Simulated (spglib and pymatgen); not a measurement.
Film: ZnSnP2, I-42d (No. 122), a = b = 5.6475 Å, c = 11.3243 Å, α = β = γ = 90.00°.

Substrate: Si, Fd-3m, origin choice 1 (No. 227), a = b = c = 5.4437 Å, α = β = γ = 90.00°; face (111).

How well do low-index faces of ZnSnP2 match Si (111)? Give a small common cell within about 3 % in length and 1 % in angle.

This is not unique; one that fits is lattice matching after Zur and McGill, cells up to 250 Å², about 3 % in length and 1 % in angle, strain as put on the film; geometry alone, chemistry at the interface ignored.

```
film face  film meshes  substrate meshes  area (Å²)  side 1 (Å)  side 2 (Å)  angle (°)  strain 1 (%)  strain 2 (%)
---------  -----------  ----------------  ---------  ----------  ----------  ---------  ------------  ------------
(001)                6                15      192.5       11.55       17.64       70.9          +2.2          -1.2
(100)             none                 –          –           –           –          –             –             –
(110)             none                 –          –           –           –          –             –             –
(101)             none                 –          –           –           –          –             –             –
```

Si: Coordinates from mp-149 of the Materials Project (computed, not measured).

Coordinates from mp-4175 of the Materials Project (computed, not measured). (spglib and pymatgen; tolerance 0.01 Å.)
